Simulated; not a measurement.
Input file for the program:

Input:
```yaml
crystal:
  lattice:
    - [0.0, 2.9957144213, 2.9957144213]
    - [2.9957144213, 0.0, 2.9957144213]
    - [2.9957144213, 2.9957144213, 0.0]
  atoms:
    - { symbol: Hg, position: [0.0, 0.0, 0.0] }
    - { symbol: S, position: [0.75, 0.75, 0.75] }
kpoints:
  mp_grid: { grid: [12, 12, 12] }
  band_path:
    path:
      - [[0.0, 0.0, 0.0], [0.5, 0.0, 0.5], [0.625, 0.25, 0.625]]  # Γ-X-U
      - [[0.375, 0.375, 0.75], [0.0, 0.0, 0.0], [0.5, 0.5, 0.5], [0.5, 0.25, 0.75], [0.5, 0.0, 0.5]]  # K-Γ-L-W-X
    npoints: 18
basis: { xc_grid: 2 }
hamiltonian:
  xc: pbe
  pseudopotentials: { kind: paw }
scf:
  n_extra_bands: 8
  convergence: { dr2_threshold: 0.0000000001 }
  occupations: { method: gaussian, width: 0.05 }
checkpoint: { write: metal.run }
output:
  forces: true
  stress: true
  eigenvalues: true
  cutoff_correction: 700 eV
  dos:
    e_range: [-15.0, 12.0]
    de: 0.05
    nscf_kmesh: { grid: [18, 18, 18] }
    projected: { site_lists: { cell: [Hg, S] } }
```

Output (shortened):

```
Pseudopotential: Hg, paw, valence charge 20
Pseudopotential: S, paw, valence charge 6
Functional definition: PBE
Crystal: 2 atoms, lattice volume = 53.769 Å³
Basis set: ecut = 420 eV, 1067 PW (Γ), exchange–correlation on 60×60×60 points (8 copies of the dense FFT grid, shifted against one another)
Bands: 21, of which v1, the nominal top of the filled ones, is band 13 counted from 1 (12 counted from 0)
Symmetry: 24 space group operations
Space group: F-43m (ITA 216), of the structure as read, at distance tolerance 3.8e-5 Å
k-points: 72 of 1728 (time reversal used)
SCF iter   1: F=—  HF=-14715.810394 eV  |F-HF|=—  |Δ(HF+E_count)|=         —  Δρ=1.07e-3  dr2=9.44e-4  ethr=1.77e-3  ⟨swp⟩=5.8  Hψ=7245  notcnv=0  defer=76
preconditioner: auto → none
SCF iter   2: F=—  HF=-14715.810956 eV  |F-HF|=—  |Δ(HF+E_count)|=   5.62e-4  Δρ=5.96e-4  dr2=1.93e-4  ethr=3.63e-6  ⟨swp⟩=2.0  Hψ=2761  notcnv=0  defer=134
SCF iter   3: F=—  HF=-14715.810936 eV  |F-HF|=—  |Δ(HF+E_count)|=   2.00e-5  Δρ=2.17e-4  dr2=1.36e-5  ethr=7.44e-7  ⟨swp⟩=2.0  Hψ=1815  notcnv=0  defer=134
SCF iter   4: F=—  HF=-14715.810968 eV  |F-HF|=—  |Δ(HF+E_count)|=   3.22e-5  Δρ=4.63e-5  dr2=6.00e-7  ethr=5.22e-8  ⟨swp⟩=2.0  Hψ=1898  notcnv=0  defer=134
SCF iter   5: F=—  HF=-14715.810972 eV  |F-HF|=—  |Δ(HF+E_count)|=   3.73e-6  Δρ=7.19e-6  dr2=2.51e-8  ethr=2.31e-9  ⟨swp⟩=2.0  Hψ=1920  notcnv=0  defer=134
SCF iter   6: F=—  HF=-14715.810972 eV  |F-HF|=—  |Δ(HF+E_count)|=   3.21e-8  Δρ=2.82e-6  dr2=2.08e-9  ethr=9.65e-11  ⟨swp⟩=2.0  Hψ=1920  notcnv=0  defer=134
SCF iter   7: F=-14715.810972 eV  HF=-14715.810972 eV  |F-HF|=1.49e-10  |Δ(HF+E_count)|=   7.12e-9  Δρ=2.23e-7  dr2=1.61e-11  ethr=1.00e-12  ⟨swp⟩=7.8  Hψ=7552  notcnv=0
SCF 1 converged in 7 iterations: F = -14715.810972 eV  dr2 = 1.61e-11
NSCF: frozen V_eff on 110 k-points
NSCF: frozen V_eff on 195 k-points
SCF converged after 7 iterations
Free energy (F): -14715.810972 eV
Harris-Foulkes:  -14715.810972 eV  (|F-HF|=1.49e-10)
Internal energy: -14715.810911 eV  (E = F + TS)
E sigma→0 (E₀):  -14715.810941 eV
Entropy (-TS):   -0.000060 eV (-0.030 meV/atom)
Estimated correction to a cutoff of 700 eV: -0.002656 eV
Fermi energy:    7.228113 eV
--- Per-component energies (eV) ---
  E_band       = -514.679139
  E_kinetic    = 707.958954
  E_local      = -3531.648509  (includes V_loc(G=0)·N_el)
  E_nonlocal   = 101.776432
  E_hartree    = 1500.084818
  E_xc         = -316.185826
  E_vxc        = -347.936550  (∫ρ·V_xc dr)
  E_paw        = -10544.343101  (= ΣΔE_a)
  E_vpaw       = -445.000095  (= ΣTr[D̂ρ^β])
  E_aug_tail   = 0.000932  (compensation charges beyond the density's cutoff)
  E_ewald      = -2633.454612
  E_smearing   = -0.000060  (= −TS)
  E_closure    = 0.000000  (closes the sum)
  Σ components = -14715.810972   (vs F -14715.810972, Δ=0.00e0)
  [band-id]    e_kinetic+e_local+e_nonlocal+2·e_hartree+e_vxc+e_vpaw+e_augmentation_tail = -514.679199   (vs E_band -514.679139, Δ=-5.93e-5)
--- Forces (eV/Å), atoms counted from 1 ---
  atom   1  Hg     0.00000000     0.00000000     0.00000000
  atom   2  S      0.00000000     0.00000000     0.00000000
  max |Σ_I F_I| component: 1.85e-16 eV/Å
--- Stress (GPa, compression-positive) ---
        0.002146       0.000000       0.000000
        0.000000       0.002146       0.000000
        0.000000       0.000000       0.002146
  P = ⅓ Tr σ = 0.0021 GPa (0.021 kbar)
--- Band table (eV; the first three rows and the last of 72) ---
  k-point 0: bands = ["-106.7500", "-55.2234", "-55.2234", "-55.2234", "-5.5570", "0.5326", "0.5326", "0.5326", "1.3060", "1.3060", "6.6731", "7.2070", "7.2070", "7.2070", "13.3110", "13.3110", "13.3110", "16.9348", "18.5974", "18.5974", "20.1643"]
  k-point 1: bands = ["-106.7500", "-55.2235", "-55.2234", "-55.2234", "-5.5272", "0.5448", "0.5474", "0.5474", "1.3048", "1.3048", "6.1241", "7.1462", "7.1462", "7.6650", "13.0850", "13.3992", "13.3992", "17.4266", "18.2705", "18.2705", "19.7385"]
  k-point 2: bands = ["-106.7500", "-55.2236", "-55.2234", "-55.2234", "-5.4449", "0.5866", "0.5866", "0.5943", "1.3043", "1.3043", "5.2971", "6.9843", "6.9843", "8.1964", "12.7872", "13.6159", "13.6159", "17.8547", "17.8547", "18.0481", "19.7515"]
  k-point 71: bands = ["-106.7500", "-55.2239", "-55.2238", "-55.2237", "-4.9392", "0.8420", "0.9485", "1.2288", "1.2552", "1.9488", "2.4416", "4.7633", "5.1313", "10.8208", "12.5672", "13.9010", "15.1532", "17.4312", "19.6479", "19.6990", "19.8640"]
```

Cost: roughly 13 core-seconds on shared cores.

The PBE relaxation kept the symmetry of its start. Spin–orbit coupling is left out wherever it is not named.

Potentials: the later of the program's two PAW sets.

The program is a plane-wave DFT code.
